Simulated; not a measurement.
The relaxed structure here is a generated cell of TaC: the first start was made by placing the elements on the sites of a structure type, and the end was not matched to a known phase here, so it may be hypothetical. Known forms of TaC include space group No. 225.

The end point of a relaxation of TaC. Space group P6₃/mmc (No. 194), AFLOW prototype AB_hP8_194_ad_f (B_i, as in TiAs). The numbers are results of PBEsol (plane waves to 420 eV, PAW, scalar-relativistic), not measurements.

```xyz
8
Lattice="3.1161 0.0000 0.0000 -1.5580 2.6986 0.0000 0.0000 0.0000 10.6443" Properties=species:S:1:pos:R:3 pbc="T T T"
Ta     0.0000     1.7991     6.5524
Ta     1.5580     0.8995     1.2303
Ta     1.5580     0.8995     4.0919
Ta     0.0000     1.7991     9.4140
C      0.0000     0.0000     5.3221
C      0.0000     0.0000     0.0000
C      0.0000     1.7991     2.6611
C      1.5580     0.8995     7.9832
```

For TaC, the volume per atom comes out as 11.19 Å³ and the band gap comes out as no gap (metallic). The density of states at the Fermi level is about 0.17 states/eV/atom (0.05 eV Fermi–Dirac broadening, 17×17×5 k-mesh) and the shortest distances is C–Ta 2.18 Å; Ta–Ta 2.86 Å; C–C 3.12 Å. The k-mesh is 17×17×5.

Band energies at high-symmetry points (eV from the Fermi level; labels of this space group; no spin-orbit coupling), from −5 eV up to 1.5 eV:

```csv
point,energies
Γ,-4.86 -4.86 -4.20 -4.20 -3.88 -2.48 -2.48 -2.03 -0.39 -0.39 -0.30 -0.28 -0.28 0.36 0.36
M,-4.92 -4.67 -4.41 -4.09 -3.56 -2.98 -2.63 -2.38 -1.64 -0.90 0.57
K,-4.33 -4.31 -4.04 -4.04 -2.96 -2.96 -0.14 0.99 0.99
A,-4.60 -4.60 -4.60 -4.60 -2.89 -2.89 -1.55 -1.55 -1.55 -1.55 -0.05 -0.05 -0.05 -0.05 0.32 0.32
L,-4.98 -4.98 -4.73 -4.73 -4.61 -4.61 -3.33 -3.33 -2.11 -2.11 -1.73 -1.73
H,-4.32 -4.32 -4.04 -4.04 -2.92 -2.92 0.55 0.55 1.24 1.24
```

No spin polarisation in the result.

The run could not lose the symmetry of its start, so the end can be a saddle point.
